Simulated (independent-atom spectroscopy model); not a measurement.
Electron backscattering and penetration of CaMnSn

Material: CaMnSn, density 4.702 g/cm³ (from a cell in the Crystallography Open Database). Monte Carlo simulation with 6000 electron tracks, free-atom Dirac elastic cross sections and the Joy-Luo stopping power; no straggling, secondaries or channelling.

Input settings:

```yaml
task: "sem"
elements: ["Ca", "Mn", "Sn"]
counts: [1, 1, 1]
density: 4.702   # g/cm^3
beam_energy: [7, 10, 30]   # keV
tilt: 30   # deg
```

Beam tilt 30° from the normal.

```tsv
beam (keV)	backscatter coefficient	mean exit energy / beam energy	depth holding 99 % of tracks (nm)	median deposition depth (nm)	radius holding 90 % of exits (nm)
7	0.39	0.72	350	100	190
10	0.36	0.72	620	180	350
30	0.40	0.74	3800	1100	2200
```

Run: 1.6 s of CPU time on 1 thread of Intel(R) Xeon(R) Processor @ 2.60GHz (shared host), peak memory 0.87 GiB.
